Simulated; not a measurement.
Relaxation of CsBS

Method: DFT PBE, scalar-relativistic, plane waves, PAW. Settings: 420 eV cutoff, 10×10×6 k-mesh, Gaussian smearing of 0.01 eV, no spin polarisation.

What was changed in CsTlO: O → S, Tl → B on all its sites, cell and atoms relaxed.

Input:

```yaml
crystal:
  lattice:
    - [6.4179962931, -1.8699235881, -0.2781641297]
    - [6.4179962931, 1.8699235881, -0.2781641297]
    - [-1.9182704358, 0.0, 6.6834316209]
  atoms:
    - { symbol: Cs, position: [0.0913617176, 0.0913617176, 0.2611445916] }
    - { symbol: Cs, position: [0.9086382824, 0.9086382824, 0.7388554084] }
    - { symbol: B, position: [0.3254458965, 0.3254458965, 0.0550602225] }
    - { symbol: B, position: [0.6745541035, 0.6745541035, 0.9449397775] }
    - { symbol: S, position: [0.8058001509, 0.8058001509, 0.1752557013] }
    - { symbol: S, position: [0.1941998491, 0.1941998491, 0.8247442987] }
basis:
  ecutwfc: 420
kpoints:
  mp_grid: { grid: [10, 10, 6] }
hamiltonian:
  xc: pbe
scf:
  occupations: { method: gaussian, width: 0.01 }
output:
  forces: true
  stress: true
  eigenvalues: true
relax:
  adjacent_minimum: "off"
  f_tol: 0.01
  max_steps: 60
  cell: { stress_tol: 0.1 }
```

F is the free energy. Steps run on the plane waves of an earlier cell, but the last one, and at times one on the way, on a freshly chosen basis, so a repeated geometry can differ a little in energy.

Steps:

| step | F − F(1) (eV) | largest force component (eV/Å) | V (Å³/atom) | P (GPa) |
| --- | --- | --- | --- | --- |
| 1 | 0.0000 | 0.038 | 26.404 | 0.15 |
| 2 | -0.0008 | 0.024 | 26.429 | 0.10 |
| 3 | -0.0014 | 0.008 | 26.528 | 0.01 |
| 4 | -0.0016 | 0.008 | 26.528 | 0.01 |

Relaxed structure:

```cif
data_structure
_symmetry_space_group_name_H-M 'P 1'
_symmetry_Int_Tables_number 1
_cell_length_a 6.6692
_cell_length_b 6.6692
_cell_length_c 6.9749
_cell_angle_alpha 107.757
_cell_angle_beta 107.757
_cell_angle_gamma 32.761
_cell_volume 159.17
loop_
_atom_site_label
_atom_site_type_symbol
_atom_site_fract_x
_atom_site_fract_y
_atom_site_fract_z
_atom_site_occupancy
Cs1 Cs 0.09090 0.09090 0.26149 1
Cs2 Cs 0.90910 0.90910 0.73851 1
B1 B 0.32576 0.32576 0.05489 1
B2 B 0.67424 0.67424 0.94511 1
S1 S 0.80567 0.80567 0.17519 1
S2 S 0.19433 0.19433 0.82481 1
```

The structure is monoclinic, space group C2/m (No. 12). The conventional cell has a = 12.797 Å, b = 3.762 Å, c = 6.975 Å, α = 90.00°, β = 108.54°, γ = 90.00°. Cs (site symmetry m) has 5 B at 3.32 to 3.74 Å and 5 S at 3.51 to 3.73 Å and 3 Cs at 3.65 to 3.76 Å as nearest neighbours. B (site symmetry m) is surrounded by 3 S at 1.92 to 2.11 Å. Around S (site symmetry m) lie 3 B at 1.92 to 2.11 Å.

The run converged. The run took about 2.3 core-minutes.